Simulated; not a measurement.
CHF3 on a (110) slab of GaAs (F-43m (No. 216)), 4 planes, outer planes GaAs (top) and GaAs (bottom), its top face closed with H, its bottom face closed with H, 1 a cell of 45.6 Å², relaxed and still whole (its atoms last):

```
CELL_PARAMETERS angstrom
8.02671 0.00000 0.00000
0.00000 5.67574 0.00000
0.00000 0.00000 28.79147
ATOMIC_POSITIONS crystal
Ga 0.25000 0.50000 0.32182
Ga 0.75000 0.50000 0.32182
As 0.50000 0.25000 0.32182
As 0.00000 0.25000 0.32182
Ga 0.50000 0.00000 0.39151
Ga 0.00000 0.00000 0.39151
As 0.75000 0.75000 0.39151
As 0.25000 0.75000 0.39151
Ga 0.74982 0.49816 0.46013
Ga 0.25055 0.49923 0.46042
As 0.00032 0.24928 0.46102
As 0.50003 0.24790 0.46139
Ga 0.00008 0.01555 0.53331
Ga 0.50102 0.01569 0.53415
As 0.25047 0.76600 0.52785
As 0.75044 0.76457 0.52730
H 0.25004 0.66184 0.27742
H 0.74997 0.66136 0.27735
H 0.50004 0.09032 0.27957
H 0.99998 0.09111 0.27946
H 0.99918 0.18007 0.57705
H 0.50324 0.17634 0.57835
H 0.24868 0.60996 0.57080
H 0.75133 0.60738 0.57002
F 0.79303 0.04706 0.71345
C 0.87071 0.02064 0.67239
F 0.81596 0.81750 0.65262
F 0.03587 0.99922 0.68008
H 0.84549 0.17032 0.64924
```

All numbers below come from DFT PBE+D3(BJ), scalar-relativistic, plane waves, PAW. Settings: cutoff 420 eV, Γ-centred mesh 2×3×1 on the computed 29-atom cell, Gaussian smearing of 0.05 eV; no spin polarisation. The cell repeats along c with a dipole correction in the vacuum.

It binds with 0.15 eV a molecule against the clean slab and the free molecule (no zero-point or thermal terms); its shortest contact is H–H 2.42 Å. Take first-order desorption with no barrier to adsorption, no reaction on the face and an assumed prefactor of 10^13 s⁻¹.

**Question.** How long does a molecule stay at 473 K?

**Answer.** τ = ν⁻¹·exp(E/k_BT) with k_BT = 0.0408 eV: E/k_BT = 3.7, so τ ≈ 4×10^-12 s. At about one hit a site a second (10⁻⁶ mbar) the coverage is near τ × 1 s⁻¹, so a layer needs more than atmospheric pressure.

**Question.** Where does its peak lie in a desorption experiment heated at 2 K/s?

**Answer.** The peak obeys E/(k_B·T_p²) = (ν/β)·exp(−E/k_BT_p). Solving gives T_p ≈ 58 K (E/k_BT_p = 29.9). An error of 0.1 eV in E moves it by about 39 K, and larger molecules have larger prefactors, which lowers it.

**Question.** Is this physisorption or chemisorption?

**Answer.** The tightest contact, F–As 3.66 Å, is 2.08 times the sum of covalent radii, and deformation and lateral interaction add up to -0.01 eV; under 0.01 e cross the plane between them. This is physisorption.

Wall-clock times, where recorded: PBE+D3(BJ) cell relaxation (2 atoms), 5.2 s on 4 threads; PBE+D3(BJ) single point (3 runs, 5 to 29 atoms), 3.6 to 26 s each on 4 threads; PBE+D3(BJ) relaxation (4 runs, 5 to 29 atoms), 15 s to 9.6 min each on 4 to 8 threads. They ran on various AMD EPYC and Intel Xeon processors. Launch command of the longest: `dft run input.yaml --threads 4 --pin off --max-ram 10240MiB --backend cpu --events-out ev --progress --plain --runs-dir out`. This isn't a like-for-like benchmark. The hosts were shared with other jobs. The program was a development build.
